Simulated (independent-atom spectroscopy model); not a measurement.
## Electron backscattering and penetration of TbSnPd

Material: TbSnPd, density 9.591 g/cm³ (from a DFT-relaxed cell). Monte Carlo simulation with 6000 electron tracks, free-atom Dirac elastic cross sections and the Joy-Luo stopping power; no straggling, secondaries or channelling.

Beam tilt 60° from the normal.

| beam (keV) | backscatter coefficient | mean exit energy / beam energy | depth holding 99 % of tracks (nm) | median deposition depth (nm) | radius holding 90 % of exits (nm) |
| --- | --- | --- | --- | --- | --- |
| 3 | 0.57 | 0.77 | 52 | 12 | 29 |
| 10 | 0.59 | 0.81 | 310 | 77 | 170 |
| 20 | 0.60 | 0.82 | 910 | 240 | 510 |

Run: 0.91 s of CPU time on 1 thread of Intel(R) Xeon(R) Processor @ 2.60GHz (shared host), peak memory 0.87 GiB.
